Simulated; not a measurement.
Phonons of a relaxed structure of TiSi₂ by density-functional perturbation theory (low response-accuracy setting, no LO–TO term) at Γ and zone-boundary points with q components 0 or ½ of the primitive reciprocal vectors. All values below come from PBE (plane waves to 420 eV, PAW, scalar-relativistic). Γ-centred k-mesh 12×12×10, Fermi–Dirac smearing 0.05 eV. The values are rounded to 5 cm⁻¹; in metals and narrow-gap cells they move by 10 % and more with mesh and smearing.

```
CELL_PARAMETERS angstrom
      1.77297    -6.78252     0.00000
      1.77297     6.78252     0.00000
      0.00000     0.00000     3.57969
ATOMIC_POSITIONS crystal
  Si 0.94084 0.05916 0.75000
  Si 0.05916 0.94084 0.25000
  Si 0.25028 0.74972 0.75000
  Si 0.74972 0.25028 0.25000
  Ti 0.60320 0.39680 0.75000
  Ti 0.39680 0.60320 0.25000
```

Space group Cmcm (No. 63), AFLOW prototype A2B_oC12_63_2c_c (C49, as in ZrSi2).

```tsv
q	wavenumbers (cm⁻¹; i marks imaginary)
Γ	0 (×3), 185, 195 (×2), 220 (×2), 270, 295, 340 (×4), 345, 365, 380, 455
S (½, 0, 0)	145, 205, 210, 235, 250, 280 (×2), 290, 295, 310, 315, 320, 330, 335, 340, 345 (×2), 425
Y (½, ½, 0)	115, 120, 125 (×2), 150, 165, 215, 235, 270, 300, 335 (×3), 350, 355, 365, 380, 455
Z (0, 0, ½)	200 (×2), 215 (×2), 240 (×2), 275 (×2), 300 (×2), 310 (×2), 315 (×2), 340 (×2), 430 (×2)
```

No instability shows at these points (nothing beyond 15i cm⁻¹, the threshold used here). Other wavevectors were not sampled, so this does not prove stability.

No spin polarisation in the result.
